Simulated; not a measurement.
Data:

AlN:
```xyz
2
Lattice="0.0000 2.0223 2.0223 2.0223 0.0000 2.0223 2.0223 2.0223 0.0000" Properties=species:S:1:pos:R:3 pbc="T T T"
Al     0.0000     0.0000     0.0000
N      2.0223     2.0223     2.0223
```

This is the PBEsol-relaxed structure.

### Question
All from the unnamed program at the PBEsol level (PAW), unless another level is named. Estimate the Debye temperature from the elastic constants.

### Answer
1200 K.

### Question
What about the vibrational entropy at 300 K?

### Answer
10.5 J/(K·mol of atoms).

Space group Fm-3m (rock salt). This is a known high-pressure phase of the composition, computed here at zero pressure and temperature. Symmetry was held in the PBEsol relaxation; phonons on a q-mesh show no instability. The volume moved by -16 % from the start of the relaxation.

Potentials: the earlier of the program's two PAW sets. The files were generated under PBE; for other functionals the program regenerates the frozen cores, and for LDA and PBEsol the local potential too.
